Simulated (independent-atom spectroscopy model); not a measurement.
## X-ray reflectivity of Nb₂O₅ / SiO₂

Model calculation of the specular X-ray reflectivity by Parratt recursion with Névot-Croce roughness and Henke factors; no beam divergence or background; θ is the grazing angle of incidence, not 2θ. Photon energy 10000 eV; layers from the top.

```
layer  density (g/cm³)  thickness (nm)  roughness of its top (nm)
Nb₂O₅             4.13            24.3                       0.21
 SiO₂              2.2       substrate                       0.11
```

(θ (°), log₁₀ R): (0.080, -0.01), (0.110, -0.01), (0.140, -0.02), (0.170, -0.03), (0.200, -0.06), (0.230, -0.21), (0.260, -1.13), (0.290, -1.23), (0.320, -1.23), (0.350, -1.83), (0.380, -2.28), (0.410, -1.89), (0.440, -1.96), (0.470, -2.44), (0.500, -2.92), (0.530, -2.50), (0.560, -2.42), (0.590, -2.70), (0.620, -3.32), (0.650, -3.13), (0.680, -2.84), (0.710, -2.90), (0.740, -3.32), (0.770, -3.77), (0.800, -3.34), (0.830, -3.17), (0.860, -3.33), (0.890, -3.85), (0.920, -3.98), (0.950, -3.55), (0.980, -3.47), (1.010, -3.72), (1.040, -4.30), (1.070, -4.12), (1.100, -3.76), (1.130, -3.76), (1.160, -4.09), (1.190, -4.64), (1.220, -4.25), (1.250, -3.96)

The reflectivity stays below one half from 0.26° on. Away from its ends the grid shows 7 minima deeper than 0.02 in log₁₀ R, and log₁₀ R is -4.0 at 1.25°.
